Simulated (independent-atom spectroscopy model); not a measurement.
X-ray fluorescence of HoSi₂Pt₂

Material: HoSi₂Pt₂, density 12.022 g/cm³ (from a cell in the Crystallography Open Database). Calculated with the Sherman equation for a thick sample under monochromatic light: primary fluorescence only, ideal detector. Only a fixed set of main lines is modelled (Kα, Kβ; from Sc Lℓ, Lη, Lα, Lβ1-4,6,15, Lγ1-3; from Gd Mα and Mβ, which are rough), and Siegbahn partners within 80 eV are merged at their weighted mean. Lines under 1 keV or 0.3 % are left out.

Input settings:

```yaml
task: "xrf"
elements: ["Ho", "Si", "Pt"]
counts: [1, 2, 2]
density: 12.022   # g/cm^3
photon_energy: 17.479   # keV
incidence_angle: 45   # deg
take_off_angle: 45   # deg
```

Conditions: 17.479 keV photons, incidence 45°, take-off 45° from the surface.

```csv
energy (keV),assignment,relative intensity,depth (μm)
2.050,"Pt Mα1,2",2.3,0.31
2.127,Pt Mβ,1.2,0.32
5.943,Ho Lℓ,0.46,1.3
6.716,"Ho Lα1,2",13.6,1.7
7.471,Ho Lβ4,2.0,2.1
7.526,Ho Lβ1,10.5,2.1
7.653,Ho Lβ3,2.9,2.1
7.910,"Ho Lβ2,15",3.1,2.3
8.266,Pt Lℓ,5.1,2.0
8.757,Ho Lγ1,2.0,2.2
9.072,"Ho Lγ2,3",1.2,2.1
9.362,Pt Lα2,11.7,2.3
9.443,Pt Lα1,100.0,2.2
9.975,Pt Lη,1.9,2.4
10.840,Pt Lβ6,1.7,2.7
10.854,Pt Lβ4,7.5,2.7
11.071,Pt Lβ1,82.3,2.8
11.235,Pt Lβ3,9.3,2.9
11.248,"Pt Lβ2,15",27.1,2.9
12.942,Pt Lγ1,15.0,2.6
13.273,Pt Lγ2,1.9,2.7
13.361,Pt Lγ3,2.1,2.4
```

The depth is the 1/e sampling depth of each line in this geometry.

No peak is listed for Si: its lines are not excited, lie outside the range or fall under the cut.
